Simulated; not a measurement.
## GePd: computed property card

GePd:
```
CELL_PARAMETERS angstrom
      3.14042     0.00000     0.00000
      0.00000     3.14042     0.00000
      0.00000     0.00000     3.14042
ATOMIC_POSITIONS crystal
  Pd 0.00000 0.00000 0.00000
  Ge 0.50000 0.50000 0.50000
```

Space group Pm-3m (No. 221), CsCl type; conventional cell a = b = c = 3.140 Å, α = β = γ = 90.00°.

Method: r²SCAN (plane waves, PAW). Structure relaxed to zero pressure with the same functional. Other levels are named where they apply.

**Cell and energy**

```
Property                                                      Result
-----------------------------------------------------  -------------
Volume per atom                                             15.49 Å³
Density                                                   9.60 g/cm³
Formation energy from the elements (no fitted shifts)  -0.16 eV/atom
```

**Electronic structure**

```
Quantity                                                                    Result
------------------------------------  --------------------------------------------
Electronic character                                             metallic (no gap)
Density of states at the Fermi level  0.43 states/eV per atom (mean over ±0.08 eV)
```

**Mechanics**

```
Quantity                                                                       Value
--------------------------------------------  --------------------------------------
Bulk modulus (Birch–Murnaghan fit)                                           132 GPa
Pressure derivative B′                                                           5.9
Elastic constants (relaxed ions, GPa)               C11 = 156, C12 = 126, C44 = 19.3
Mechanical stability                          stable (all eigenvalues of C positive)
Hill bulk and shear moduli                                          136 and 17.4 GPa
Young's modulus                                                             50.1 GPa
Poisson's ratio                                                                 0.44
Debye temperature from the elastic constants                                   183 K
```

A made-up cell: these elements were put on the sites of a structure type; neither database checked (COD, Materials Project) lists it. COD files the formula under space group No. 62, so this cell is another polymorph or a model. Its standing as an ambient phase is unchecked. The cell was relaxed with r²SCAN under the symmetry of its start; whether a distortion lowers the energy is not shown. No spin polarisation was allowed. As this level gives no gap, shear constants depend on the k-mesh and smearing (Fermi–Dirac, 0.1 eV here). The references are the lowest solids computed at this level, not always the standard phases. Scalar-relativistic: spin–orbit coupling is off unless named, which matters more the heavier the elements.

Potentials: the later of the program's two PAW sets.
